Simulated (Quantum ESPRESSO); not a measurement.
Ba(NO3)2, space group Pa-3 (No. 205):

```
CELL_PARAMETERS angstrom
      8.15314     0.00000     0.00000
      0.00000     8.15314     0.00000
      0.00000     0.00000     8.15314
ATOMIC_POSITIONS crystal
  Ba 0.00000 0.50000 0.50000
  Ba 0.50000 0.50000 0.00000
  Ba 0.50000 0.00000 0.50000
  Ba 0.00000 0.00000 0.00000
  N  0.34432 0.34432 0.34432
  N  0.65568 0.65568 0.65568
  N  0.15568 0.65568 0.84432
  N  0.84432 0.34432 0.15568
  N  0.84432 0.15568 0.65568
  N  0.15568 0.84432 0.34432
  N  0.65568 0.84432 0.15568
  N  0.34432 0.15568 0.84432
  O  0.77862 0.28385 0.02939
  O  0.22138 0.71615 0.97061
  O  0.72138 0.71615 0.52939
  O  0.27862 0.28385 0.47061
  O  0.27862 0.21615 0.97061
  O  0.72138 0.78385 0.02939
  O  0.22138 0.78385 0.47061
  O  0.77862 0.21615 0.52939
  O  0.02939 0.77862 0.28385
  O  0.97061 0.22138 0.71615
  O  0.52939 0.72138 0.71615
  O  0.47061 0.27862 0.28385
  O  0.97061 0.27862 0.21615
  O  0.02939 0.72138 0.78385
  O  0.47061 0.22138 0.78385
  O  0.52939 0.77862 0.21615
  O  0.28385 0.02939 0.77862
  O  0.71615 0.97061 0.22138
  O  0.71615 0.52939 0.72138
  O  0.28385 0.47061 0.27862
  O  0.21615 0.97061 0.27862
  O  0.78385 0.02939 0.72138
  O  0.78385 0.47061 0.22138
  O  0.21615 0.52939 0.77862
```
The cell comes from the Materials Project (a computed structure). It is Ba(NO3)2 in Pa-3; whether this form has been observed was not checked. Stability against distortions was not tested.

| site | Wyckoff letter | site symmetry |
|---|---|---|
| Ba | a | -3 |
| N | c | 3 |
| O | d | 1 |

Cores are frozen. Against all-electron runs on small test molecules, this scheme's |Vzz| missed by under 1 % on N, −2 to +6 % on O. Ba had no test against all-electron runs. Spin–orbit coupling is left out, a limit on Ba.

Q: Where does symmetry force the field gradient to vanish or to be axial, and what does a PBE PAW density (pw.x of a modified build of Quantum ESPRESSO, JTH datasets) with the all-electron reconstruction of Petrilli and co-workers give?

A: 
```tsv
site	by symmetry	Vzz (a.u.)	η_Q
Ba	axial, η = 0 (an axis of order 3 or more)	-0.109	0.00
N	axial, η = 0 (an axis of order 3 or more)	-0.036	0.00
O	η is free	2.166	0.72
```
